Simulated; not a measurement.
Starting cell, CrCuO₂ (delafossite type, space group R-3m):

```xyz
4
Lattice="1.4819 0.8556 5.6401 -1.4819 0.8556 5.6401 0.0000 -1.7111 5.6401" Properties=species:S:1:pos:R:3 pbc="T T T"
Cu     0.0000     0.0000     0.0000
Cr     0.0000     0.0000     8.4602
O      0.0000     0.0000     1.8295
O      0.0000     0.0000    15.0910
```

In this cell atom 1 (Cu, nearest neighbour O at 1.829 Å; its periodic images, 3.0 Å or more away, move with it) is moved by s towards the nearest neighbour, unit vector (0.000, 0.000, -1.000); all other atoms and the cell stay fixed.

These are PBEsol (plane waves to 420 eV, PAW, scalar-relativistic) values and carry that method's errors. k mesh 10×10×10 (Γ-centred), Fermi-Dirac smearing 0.05 eV. The energy includes the smearing's −TS. Left out: 2 of 11 points, with atoms too close for the PAW data. CrCuO2 is run spin-polarised and with no Hubbard U. CrCuO2 was relaxed with its symmetry unable to fall. Relaxed CrCuO2 ends ferromagnetic. The magnetic order is the one the run started from; other orders were not tried. ΔE is measured from the undisplaced structure.

```json
[
 {"s (Å)": "-0.296", "ΔE (meV/cell)": "withheld"},
 {"s (Å)": "-0.222", "ΔE (meV/cell)": "735"},
 {"s (Å)": "-0.148", "ΔE (meV/cell)": "306"},
 {"s (Å)": "-0.074", "ΔE (meV/cell)": "73"},
 {"s (Å)": "0.000", "ΔE (meV/cell)": "0"},
 {"s (Å)": "0.074", "ΔE (meV/cell)": "73"},
 {"s (Å)": "0.148", "ΔE (meV/cell)": "306"},
 {"s (Å)": "0.222", "ΔE (meV/cell)": "735"},
 {"s (Å)": "0.296", "ΔE (meV/cell)": "withheld"}
]
```

Q: Fit an even polynomial form (powers 2, 4) to the given rows and predict ΔE at s = -0.296.

A: Least squares on the 7 given rows: ΔE = (13200)·s² + (34710)·s⁴, in meV/cell with s in Å; root-mean-square residual 0.2 meV/cell. At -0.296 the fit gives 1423 meV/cell; the calculation gives 1427 meV/cell, so the extrapolation is off by -4 (-0.3 %). The quadratic term alone would give 1157 meV/cell.

(A displaced cell: forces are minus the slopes of the energy, force constants its curvatures, and phonons follow from these.)
